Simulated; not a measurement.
A starting guess for Hf:

```yaml
crystal:
  lattice:
    - [3.20000, 0.00000, 0.00000]
    - [-1.60000, 2.77128, 0.00000]
    - [0.00000, 0.00000, 5.06240]
  atoms:
    - { symbol: Hf, position: [0.33333, 0.66667, 0.75000] }
    - { symbol: Hf, position: [0.66667, 0.33333, 0.25000] }
```

Problem. What pressure does PBEsol in a plane-wave PAW code find here?

Solution. -4.0 GPa.

Problem. Cell and atoms are relaxed under the start's symmetry. What changes?

Solution. The volume shrinks by 3.7 % and the energy changes by -11 meV/atom; space group P6_3/mmc. Structure at the end of this first relaxation, on a 12×12×7 k-mesh:
```yaml
crystal:
  lattice:
    - [3.15992, 0.00000, 0.00000]
    - [-1.57996, 2.73657, 0.00000]
    - [0.00000, 0.00000, 4.99968]
  atoms:
    - { symbol: Hf, position: [0.33333, 0.66667, 0.75000] }
    - { symbol: Hf, position: [0.66667, 0.33333, 0.25000] }
```

Symmetry was held in the PBEsol relaxation. No spin polarisation was allowed. Spin–orbit coupling is left out wherever it is not named.

Potentials: the earlier of the program's two PAW sets. The files were generated under PBE; for other functionals the program regenerates the frozen cores, and for LDA and PBEsol the local potential too.
